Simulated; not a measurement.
Input file for the program:

Input:
```yaml
crystal:
  lattice:
    - [4.0726774192, 0.0, 0.0]
    - [0.0, 7.873030023, 0.0]
    - [0.0, 0.0, 41.0]
  periodic: [true, true, false]
  atoms:
    - { symbol: H, position: [0.0, 0.3924372275, 0.421415937] }
    - { symbol: Ge, position: [0.0, 0.2955781435, 0.4544807186] }
    - { symbol: H, position: [0.0, 0.9259928841, 0.4114522017] }
    - { symbol: Ge, position: [0.0, 0.9801937286, 0.4478716783] }
    - { symbol: Ge, position: [0.5, 0.3592102276, 0.4868908231] }
    - { symbol: Ge, position: [0.5, 0.8940162398, 0.4774828756] }
    - { symbol: Ge, position: [0.5, 0.1059837602, 0.5225171244] }
    - { symbol: Ge, position: [0.5, 0.6407897724, 0.5131091769] }
    - { symbol: H, position: [0.0, 0.0740071159, 0.5885477983] }
    - { symbol: Ge, position: [0.0, 0.0198062714, 0.5521283217] }
    - { symbol: H, position: [0.0, 0.6075627725, 0.578584063] }
    - { symbol: Ge, position: [0.0, 0.7044218565, 0.5455192814] }
kpoints:
  mp_grid: { grid: [8, 4, 1] }
basis: { xc_grid: 2 }
hamiltonian:
  xc: pbe
  pseudopotentials: { kind: paw }
scf:
  occupations: { method: gaussian, width: 0.01 }
relax:
  f_tol: 0.002
  max_steps: 80
  cell: { stress_2d_tol: 0.01 }
output:
  eigenvalues: true
```

Output (shortened):

```
Pseudopotential: H, paw, valence charge 1
Pseudopotential: Ge, paw, valence charge 14
Functional definition: PBE
Crystal: 12 atoms, lattice volume = 1314.637 Å³
Basis set: ecut = 420 eV, 25635 PW (Γ), exchange–correlation on 60×108×576 points (8 copies of the dense FFT grid, shifted against one another)
Bands: 70, of which v1, the nominal top of the filled ones, is band 58 counted from 1 (57 counted from 0)
Symmetry: 4 space group operations
Space group: P2/m (ITA 10), of the structure as read, at distance tolerance 1.1e-4 Å
k-points: 15 of 32
SCF 1 converged in 10 iterations: F = -34421.949952 eV  dr2 = 4.86e-10
relax step   1: F+E_penalty+E_count = -34421.94995243 eV  Δ(F+E_penalty+E_count) = +0.000e0 eV  max|allowed force component| = 9.466e-3 eV/Å  Δτ_max = 0.0000 Å  P = -0.008 N/m  Ω = 1314.637 Å³  fix = [c, alpha, beta]  reactions: c +0.000 N/m; alpha +0.000 …
Crystal: 12 atoms, lattice volume = 1313.526 Å³
Basis set: ecut = 420 eV, 25619 PW (Γ), exchange–correlation on 60×108×576 points (8 copies of the dense FFT grid, shifted against one another)
SCF 2 converged in 6 iterations: F = -34421.950128 eV  dr2 = 4.04e-9
relax step   2: F+E_penalty+E_count = -34421.95012756 eV  Δ(F+E_penalty+E_count) = -1.751e-4 eV  max|allowed force component| = 1.336e-2 eV/Å  Δτ_max = 0.0065 Å  P = -0.009 N/m  Ω = 1313.526 Å³  energy of the carried Pulay correction = +6.807e-5 eV  fix = [c, …
Crystal: 12 atoms, lattice volume = 1313.840 Å³
SCF 3 converged in 6 iterations: F = -34421.950157 eV  dr2 = 2.23e-9
relax step   3: F+E_penalty+E_count = -34421.95015717 eV  Δ(F+E_penalty+E_count) = -2.962e-5 eV  max|allowed force component| = 3.426e-3 eV/Å  Δτ_max = 0.0027 Å  P = -0.005 N/m  Ω = 1313.840 Å³  energy of the carried Pulay correction = +4.881e-5 eV  fix = [c, …
Crystal: 12 atoms, lattice volume = 1313.802 Å³
SCF 4 converged in 6 iterations: F = -34421.950162 eV  dr2 = 2.99e-11
relax step   4: F+E_penalty+E_count = -34421.95016243 eV  Δ(F+E_penalty+E_count) = -5.253e-6 eV  max|allowed force component| = 9.334e-4 eV/Å  Δτ_max = 0.0002 Å  P = -0.002 N/m  Ω = 1313.802 Å³  energy of the carried Pulay correction = +5.113e-5 eV  fix = [c, …
Crystal: 12 atoms, lattice volume = 1313.802 Å³
SCF 5 converged in 9 iterations: F = -34421.950119 eV  dr2 = 4.27e-13
relax step   5: F+E_penalty+E_count = -34421.95011877 eV  Δ(F+E_penalty+E_count) = +4.366e-5 eV  max|allowed force component| = 9.345e-4 eV/Å  Δτ_max = 0.0000 Å  P = -0.002 N/m  Ω = 1313.802 Å³  fix = [c, alpha, beta]  reactions: c +0.000 N/m; alpha  0.000 …
SCF converged after 9 iterations
Free energy (F): -34421.950119 eV
Harris-Foulkes:  -34421.950119 eV  (|F-HF|=1.75e-10)
Internal energy: -34421.950119 eV  (E = F + TS)
E sigma→0 (E₀):  -34421.950119 eV
Fermi energy:    -4.185242 eV
--- Per-component energies (eV) ---
  E_band       = -2648.818231
  E_kinetic    = 939.810457
  E_local      = -338203.826018  (includes V_loc(G=0)·N_el)
  E_nonlocal   = 3356.777738
  E_hartree    = 167164.255138
  E_xc         = -636.407419
  E_vxc        = -557.767558  (∫ρ·V_xc dr)
  E_paw        = -16164.477112  (= ΣΔE_a)
  E_vpaw       = -2512.320843  (= ΣTr[D̂ρ^β])
  E_aug_tail   = -0.002068  (compensation charges beyond the density's cutoff)
  E_ewald      = 149121.919166
  E_smearing   =  0.000000  (= −TS)
  E_closure    = 0.000000  (closes the sum)
  Σ components = -34421.950119   (vs F -34421.950119, Δ=0.00e0)
--- Forces (eV/Å), atoms counted from 1 ---
  atom   1  H      0.00000000     0.00006474     0.00002362
  atom   2  Ge     0.00000000     0.00035588     0.00024267
  atom   3  H      0.00000000     0.00013137     0.00009243
  atom   4  Ge     0.00000000    -0.00048594     0.00031906
  atom   5  Ge     0.00000000    -0.00068324    -0.00061626
  atom   6  Ge     0.00000000     0.00093447    -0.00071496
  atom   7  Ge     0.00000000    -0.00093447     0.00071496
  atom   8  Ge     0.00000000     0.00068324     0.00061626
  atom   9  H      0.00000000    -0.00013137    -0.00009243
  atom  10  Ge     0.00000000     0.00048594    -0.00031906
  atom  11  H      0.00000000    -0.00006474    -0.00002362
  atom  12  Ge     0.00000000    -0.00035588    -0.00024267
  max |Σ_I F_I| component: 1.36e-19 eV/Å
--- 2D stress c σ (N/m, compression-positive) ---
       -0.005513       0.000000       0.000000
        0.000000       0.002040       0.000000
        0.000000       0.000000       0.000000
  P = ½ c Tr σ = -0.0017 N/m
--- Band table (eV; the first three rows and the last of 15) ---
  k-point 0: bands = ["-28.9504", "-28.9464", "-28.9421", "-28.9267", "-28.9175", "-28.8944", "-28.8908", "-28.8854", "-28.8801", "-28.8490", "-28.8447", "-28.8418", "-28.8405", "-28.8346", "-28.8306", "-28.8129", "-28.8119", "-28.7961", "-28.7882", …
  k-point 1: bands = ["-28.9515", "-28.9466", "-28.9413", "-28.9278", "-28.9188", "-28.8965", "-28.8904", "-28.8850", "-28.8726", "-28.8566", "-28.8509", "-28.8419", "-28.8319", "-28.8307", "-28.8298", "-28.8116", "-28.8111", "-28.7970", "-28.7903", …
  k-point 2: bands = ["-28.9525", "-28.9468", "-28.9405", "-28.9287", "-28.9204", "-28.8996", "-28.8861", "-28.8835", "-28.8672", "-28.8650", "-28.8534", "-28.8405", "-28.8337", "-28.8261", "-28.8257", "-28.8098", "-28.8095", "-28.7990", "-28.7929", …
  k-point 14: bands = ["-28.9698", "-28.9526", "-28.9446", "-28.9364", "-28.9186", "-28.8955", "-28.8824", "-28.8777", "-28.8636", "-28.8623", "-28.8531", "-28.8501", "-28.8337", "-28.8213", "-28.8068", "-28.8066", "-28.7946", "-28.7920", "-28.7906", …
  ° read free of the cell's end (the report's vacuum.weakly_bound_levels)
--- Relaxed structure (4 steps of the walk, 4 accepted, 1 SCFs on fresh bases) ---
  F+E_penalty+E_count = -34421.95011877 eV   max|allowed force component| = 9.345e-4 eV/Å   (the final SCF, on the basis selected at the relaxed cell)
  cell:  # Å, volume = 1313.8022 Å³
    - [4.068319659848459, 0.0, 0.0]
    - [0.0, 7.876459611461156, -8.198438424689458e-115]
    - [0.0, -4.269461369133506e-114, 41.0]
  atoms:
    - { symbol: H, position: [0.0, 0.39251919464495555, 0.42132995291884007] }
    - { symbol: Ge, position: [0.0, 0.29560364721500454, 0.4543937302058153] }
    - { symbol: H, position: [0.0, 0.9258900004024778, 0.41140482729982375] }
    - { symbol: Ge, position: [0.0, 0.9803029089783493, 0.4478159947226717] }
    - { symbol: Ge, position: [0.5000000000000001, 0.3592405621233086, 0.4868921532853852] }
    - { symbol: Ge, position: [0.5000000000000001, 0.8940147898441365, 0.4774978750215916] }
    - { symbol: Ge, position: [0.5000000000000001, 0.10598521015586372, 0.5225021249784086] }
    - { symbol: Ge, position: [0.5000000000000001, 0.6407594378766915, 0.513107846714615] }
    - { symbol: H, position: [0.0, 0.07410999959752233, 0.5885951727001765] }
    - { symbol: Ge, position: [0.0, 0.019697091021650816, 0.5521840052773286] }
    - { symbol: H, position: [0.0, 0.6074808053550447, 0.5786700470811601] }
    - { symbol: Ge, position: [0.0, 0.7043963527849956, 0.5456062697941848] }
```

The layer was typed in or built on a layer type; whether it exists free-standing was not checked. The cell was relaxed with PBE under the symmetry of its start; whether a distortion lowers the energy is not shown. Scalar-relativistic: spin–orbit coupling is off unless named, which matters more the heavier the elements.

Potentials: the later of the program's two PAW sets.

The program is a plane-wave DFT code.
